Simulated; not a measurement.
Values for one crystal, relaxed and computed with r²SCAN (plane waves, PAW); other levels are named.

- Volume per atom: 19.24 Å³
- Electronic character: metallic (no gap)
- Density of states at the Fermi level: 0.64 states/eV per atom (mean over ±0.08 eV)
- Formation energy from the elements (no fitted shifts): 0.025 eV/atom

Question: Which of these materials gives this?
(A) PrSn3, Cu3Au type
(B) GdIr3, Cu3Au type
(C) RhPb, P6/mmm (Rh on 3f, Pb on 2d, Pb on 1a)
(D) NiBi, NiAs type

Answer: D, NiBi, NiAs type

Space group P6_3/mmc (NiAs type). The first step of the workflow began from a Materials Project structure, measured or hypothetical; the Crystallography Open Database copy checked does not list it. Its standing as an ambient phase is unchecked. The r²SCAN relaxation kept the symmetry of its start; its stability against distortions is not shown here. The run is not spin-polarised. The references are the lowest solids computed at this level, not always the standard phases. Scalar-relativistic: spin–orbit coupling is off unless named, which matters more the heavier the elements.

Potentials: the later of the program's two PAW sets.
